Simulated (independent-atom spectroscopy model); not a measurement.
**Sr₂Fe₂S₂OF₂: photoelectron survey**

Material: Sr₂Fe₂S₂OF₂, density 4.401 g/cm³ (from a DFT-relaxed cell). Simulated survey. Each area is atoms × Dirac-Hartree-Slater cross section × dipole angular factor (unpolarised light) × TPP-2M mean free path, with flat transmission and tabulated elemental binding energies, so there are no chemical shifts. The TPP-2M gap parameter is set to 0, which shortens the paths if the solid is an insulator. At this photon energy non-dipole terms are ignored and TPP-2M is extrapolated. Listed are full shells bound by more than 14 eV, with kinetic energy above 150 eV and area above 1 % of the strongest (a doublet is listed only if both partners pass the cuts on binding and kinetic energy, and then whole if its stronger partner passes 1 %); Auger lines and the 2s levels of N, O and F are left out, and shallow levels are bands in real solids.

Conditions: photon energy 2984.3 eV, 54.7° between source and analyser.

```csv
binding energy (eV),assignment,relative intensity
20.1,Sr 4p3/2,3.2
21.6,Sr 4p1/2,1.7
38.9,Sr 4s,2.4
52.7,Fe 3p,7.7
91.3,Fe 3s,5.5
134.2,Sr 3d5/2,8.4
136.0,Sr 3d3/2,5.9
162.5,S 2p3/2,3.4
163.6,S 2p1/2,1.8
230.9,S 2s,8.6
270.0,Sr 3p3/2,25.6
280.3,Sr 3p1/2,13.6
358.7,Sr 3s,14.9
532.0,O 1s,5.4
685.4,F 1s,16.3
706.8,Fe 2p3/2,35.3
719.9,Fe 2p1/2,18.5
844.6,Fe 2s,29.3
1940.0,Sr 2p3/2,100.0
2007.0,Sr 2p1/2,50.6
2216.0,Sr 2s,29.8
2472.0,S 1s,39.6
```

Q: How do the shares of the listed intensity compare with the atomic fractions?

A: Sr: 59.9 % of the intensity, 22.2 % of the atoms; Fe: 22.5 % of the intensity, 22.2 % of the atoms; S: 12.5 % of the intensity, 22.2 % of the atoms; F: 3.8 % of the intensity, 22.2 % of the atoms; O: 1.3 % of the intensity, 11.1 % of the atoms. Subshell cross sections and mean free paths differ from peak to peak.
